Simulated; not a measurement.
CaS:
```
CELL_PARAMETERS angstrom
      0.00000     2.84789     2.84789
      2.84789     0.00000     2.84789
      2.84789     2.84789     0.00000
ATOMIC_POSITIONS crystal
  Ca 0.00000 0.00000 0.00000
  S  0.50000 0.50000 0.50000
```

Cartesian axes are those of the cell as given.

### Question
Give the high-frequency dielectric tensor and the Born effective charge tensors of the independent atoms from DFPT, DFT-r²SCAN with PAW potentials.

### Answer

ε∞:
```
4.59  0.00  0.00
0.00  4.59  0.00
0.00  0.00  4.59
```
Z* of atom 1 (Ca), rows: field, columns: displacement, in e:
```
2.33  0.00  0.00
0.00  2.33  0.00
0.00  0.00  2.33
```
Z* of atom 2 (S), rows: field, columns: displacement, in e:
```
-2.33   0.00   0.00
 0.00  -2.33   0.00
 0.00   0.00  -2.33
```

Static charges for comparison (Bader): Ca1 +1.52, S2 -1.52 e. Born charges measure polarisation by displacement and can exceed these by far.

Space group Fm-3m (rock salt). The r²SCAN relaxation kept the symmetry of its start.

Potentials: the later of the program's two PAW sets.
